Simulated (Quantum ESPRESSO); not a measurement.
Field gradients of ZnSe from a PBE PAW density (pw.x of a modified build of Quantum ESPRESSO, JTH datasets) with the all-electron reconstruction of Petrilli and co-workers. The input of pw.x:

```
&CONTROL
  calculation = 'scf'
  prefix = 'x'
  pseudo_dir = './pseudo'
  outdir = './out'
  tprnfor = .true.
/
&SYSTEM
  ibrav = 0
  nat = 2
  ntyp = 2
  ecutwfc = 40
  ecutrho = 160
  occupations = 'fixed'
  nbnd = 13
/
&ELECTRONS
  conv_thr = 1e-11
/
ATOMIC_SPECIES
Zn 65.380 Zn.GGA_PBE-JTH.UPF
Se 78.971 Se.GGA_PBE-JTH.UPF
CELL_PARAMETERS angstrom
    0.000000000000     2.775796100000     2.860769450000
    2.860769450000     0.000000000000     2.860769450000
    2.860769450000     2.775796100000     0.000000000000
ATOMIC_POSITIONS crystal
Zn     0.000000000000     0.000000000000     0.000000000000
Se     0.750000000000     0.750000000000     0.750000000000
K_POINTS automatic
7 7 7 0 0 0
```
The cell was made here from a computed Materials Project entry: strained by -2 % along the cube axis and by +1 % across it, atoms relaxed (PBE without dispersion, pw.x of Quantum ESPRESSO, symmetry kept). The parent is ZnSe in F-43m. Stability against distortions was not tested.

Vzz is the sum of three terms, each taken along its main axis: the smooth valence density, the ions (nucleus and frozen core) with the augmentation charges of all other spheres, and the all-electron minus smooth density in the atom's own sphere. The split hangs on the datasets.  Cores are frozen. Against all-electron runs on small test molecules, this scheme's |Vzz| missed by +4 % on Zn. Se had no test against all-electron runs.

| site | smooth valence density | ions and other spheres | own sphere | Vzz (a.u.) |
|---|---|---|---|---|
| Zn (atom 1) | 0.007 | -0.007 | [?] | [?] |
| Se (atom 2) | 0.002 | -0.005 | [?] | [?] |

**Question.** Complete the blanks.

**Answer.** 
- Zn (atom 1), own sphere: 0.051
- Zn (atom 1), Vzz (a.u.): 0.051
- Se (atom 2), own sphere: -0.124
- Se (atom 2), Vzz (a.u.): -0.127
